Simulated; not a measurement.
InHO₂:
```
InHO2
1.0
    4.52066     0.00000     0.00000
    0.00000     5.28231     0.00000
    0.00000     0.00000     3.28791
In H O
2 2 4
Direct
  0.50000   0.50000   0.50000
  0.00000   0.00000   0.00000
  0.50000   0.00000   0.50000
  0.00000   0.50000   0.00000
  0.27896   0.86895   0.50000
  0.72104   0.13105   0.50000
  0.77896   0.63105   0.00000
  0.22104   0.36895   0.00000
```

Relaxed with PBEsol. Special points in fractions of this cell's reciprocal vectors: Γ (0.000, 0.000, 0.000); X (0.500, 0.000, 0.000); S (0.500, 0.500, 0.000); Y (0.000, 0.500, 0.000); Z (0.000, 0.000, 0.500); U (0.500, 0.000, 0.500); R (0.500, 0.500, 0.500); T (0.000, 0.500, 0.500).

List the band energies nearest the valence-band maximum at these points for DFT-PBEsol with PAW potentials.

In eV from the valence-band maximum; about four levels below and three above (degenerate sets whole), none deeper than 8.9 eV; points with the same levels are listed once.

| k | below | above |
|---|---|---|
| Γ | -0.28 -0.21 -0.08 0.00 | 1.98 6.78 7.11 |
| X | -0.58 -0.58 -0.46 -0.46 | 4.72 4.72 6.94 6.94 |
| S | -0.55 -0.55 -0.21 -0.21 | 5.76 5.76 6.48 6.48 |
| Y | -0.70 -0.70 -0.03 -0.03 | 4.84 4.84 9.12 9.12 |
| Z | -1.67 -1.67 -0.41 -0.41 | 6.48 6.48 9.19 9.19 |
| U | -0.62 -0.62 -0.16 -0.16 | 6.69 6.69 8.98 8.98 |
| R | -1.13 -1.13 -0.49 -0.49 | 6.01 6.01 8.66 8.66 |
| T | -0.49 -0.49 -0.13 -0.13 | 6.75 6.75 7.42 7.42 |

Space group Pnnm. The workflow started from a Materials Project entry (that database holds measured and hypothetical structures alike); the Crystallography Open Database copy checked does not list it. COD files the formula under space group No. 31, so this cell is another polymorph or a model. Its standing as an ambient phase is unchecked. The PBEsol relaxation kept the symmetry of its start; whether a distortion lowers the energy is not shown. Scalar-relativistic: spin–orbit coupling is off unless named, which matters more the heavier the elements.

Potentials: the later of the program's two PAW sets.
